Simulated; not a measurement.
PdS2:
```cif
data_Pd4S8
_chemical_formula_sum 'Pd4 S8'
_space_group_name_H-M_alt 'Pbca'
_space_group_IT_number 61
_space_group_name_Hall '-P 2ac 2ab'
_cell_length_a 5.49230
_cell_length_b 5.58552
_cell_length_c 8.80809
_cell_angle_alpha 90.000
_cell_angle_beta 90.000
_cell_angle_gamma 90.000
loop_
_space_group_symop_operation_xyz
  'x, y, z'
  '-x, -y, -z'
  '-x+1/2, -y, z+1/2'
  'x+1/2, y, -z+1/2'
  'x+1/2, -y+1/2, -z'
  '-x+1/2, y+1/2, z'
  '-x, y+1/2, -z+1/2'
  'x, -y+1/2, z+1/2'
loop_
_atom_site_label
_atom_site_type_symbol
_atom_site_symmetry_multiplicity
_atom_site_Wyckoff_symbol
_atom_site_fract_x
_atom_site_fract_y
_atom_site_fract_z
_atom_site_occupancy
Pd1 Pd 4 a 0.00000 0.00000 0.00000 1
S1 S 8 c 0.10527 0.11148 0.42866 1
```

Relaxed with PBE (plane waves, PAW). Indices refer to the conventional cell of Pbca, a = 5.4923 Å, b = 5.5855 Å, c = 8.8081 Å, α = β = γ = 90.00°.

### Question
Simulate the powder diffraction pattern (Fe Kα, λ = 1.93735 Å; lines above 1 %) up to 2θ = 90°.

### Answer
Simulated powder pattern, Fe Kα, λ = 1.93735 Å (kinematic, ideal powder, no thermal factors, no anomalous dispersion; the 30 strongest lines at most, above 1 %, up to 2θ = 90°):

| 2θ (°) | d (Å) | I/Imax (%) | hkl |
|---|---|---|---|
| 25.41 | 4.404 | 100 | (002) |
| 31.41 | 3.578 | 52 | (111) |
| 32.75 | 3.436 | 4.9 | (102) |
| 38.66 | 2.927 | 4.1 | (112) |
| 40.59 | 2.793 | 18 | (020) |
| 41.31 | 2.746 | 19 | (200) |
| 42.68 | 2.662 | 1.7 | (021) |
| 46.29 | 2.464 | 2.9 | (210) |
| 47.70 | 2.396 | 4.0 | (121) |
| 48.18 | 2.373 | 1.3 | (211) |
| 48.50 | 2.359 | 21 | (022) |
| 48.71 | 2.349 | 31 | (113) |
| 49.13 | 2.330 | 21 | (202) |
| 52.20 | 2.202 | 5.6 | (004) |
| 53.54 | 2.151 | 1.4 | (212) |
| 56.58 | 2.044 | 1.4 | (104) |
| 57.20 | 2.024 | 3.5 | (023) |
| 59.30 | 1.958 | 10 | (220) |
| 60.62 | 1.919 | 1.5 | (114) |
| 61.75 | 1.888 | 3.1 | (213) |
| 65.56 | 1.789 | 15 | (222) |
| 68.14 | 1.729 | 6.3 | (024) |
| 68.15 | 1.729 | 19 | (131) |
| 68.65 | 1.718 | 6.1 | (204) |
| 69.16 | 1.707 | 17 | (311) |
| 74.16 | 1.607 | 15 | (115) |
| 79.71 | 1.512 | 9.5 | (133) |
| 79.90 | 1.508 | 1.9 | (321) |
| 80.66 | 1.497 | 9.0 | (313) |
| 82.91 | 1.463 | 7.8 | (224) |

The first step of the workflow began from a Materials Project structure, measured or hypothetical; the Crystallography Open Database files this formula in space group No. 61, but the cells were not matched. Its standing as an ambient phase is unchecked. The PBE relaxation kept the symmetry of its start; whether a distortion lowers the energy is not shown. No spin polarisation was allowed. The volume lies over 15 % above that of the usual cell of this phase: another minimum, or an error of the functional. A crystal of weakly bound layers computed without a dispersion correction: the cell and the soft elastic constants depend strongly on that.

Potentials: the later of the program's two PAW sets.
